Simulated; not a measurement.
**Computed properties of Ga4Bi3As (ordering on zincblende)**

All numbers come from an electronic-structure code. (Calculated; non-magnetic; the phase may be known or hypothetical.)

Ga4Bi3As, ordered on the zincblende lattice (I-42m) with 8 atoms a cell, relaxed with r2SCAN. It is tetragonal, I-42m (No. 121); conventional cell a = 6.180 Å, c = 12.336 Å, 29.45 Å³ an atom. Around As lie 4 Ga at 2.50 Å; around Ga lie 1 As at 2.50 Å and 3 Bi at 2.73–2.77 Å; around Bi lie 4 Ga at 2.73 Å; around Bi lie 4 Ga at 2.77 Å.

```
CELL_PARAMETERS angstrom
-3.09006 3.09006 6.16779
3.09006 -3.09006 6.16779
3.09006 3.09006 -6.16779
ATOMIC_POSITIONS crystal
As 0.00000 0.00000 0.00000
Ga 0.64987 0.64987 0.53699
Bi 0.25000 0.75000 0.50000
Ga 0.88712 0.35013 0.00000
Bi 0.50000 0.50000 0.00000
Ga 0.11288 0.11288 0.46301
Bi 0.75000 0.25000 0.50000
Ga 0.35013 0.88712 0.00000
```

On this one geometry the levels give:

| level | k mesh | gap (eV) | kind | edges | least direct gap (eV) |
| --- | --- | --- | --- | --- | --- |
| PBE | 6×6×6 | none (overlap 0.21) | – | – | – |
| PBE+SOC | 6×6×6 | none (overlap 0.59) | – | – | – |
| r2SCAN | 6×6×6 | 0 | – | – | – |

All runs use a smearing of 0.02 eV.
Wave cutoffs: 420 eV, 500 eV (r2SCAN).

r2SCAN gives a gap of zero: filled and empty bands touch at Γ. With PBE+SOC the bands overlap by 0.59 eV (counted from 1, band 112 peaks at Γ and band 113 bottoms out at X): no gap.

No level opens a gap, but no hybrid is among them, and semilocal functionals can close a real gap.

Only the levels marked +SOC include spin-orbit coupling.

Overlapping bands make a metal at that level, for which these meshes are coarse; small forces, stresses and energy differences are uncertain.

Cost: 5 timed runs behind this (inputs of 8 atoms) took 18 s to 2.9 min of wall time each (median 44 s), on 2 threads of AMD EPYC 7R13 (Zen 3), plus one NVIDIA H100 GPU for one of the runs. Among them: PBE band structure, 42 s on 2 threads; r2SCAN single point, 44 s on 2 threads; PBE relaxation, 96 s on 2 threads; r2SCAN relaxation, 2.9 min on 2 threads. Each time covers all that its run computed. The hosts were shared, and the program was a development build.
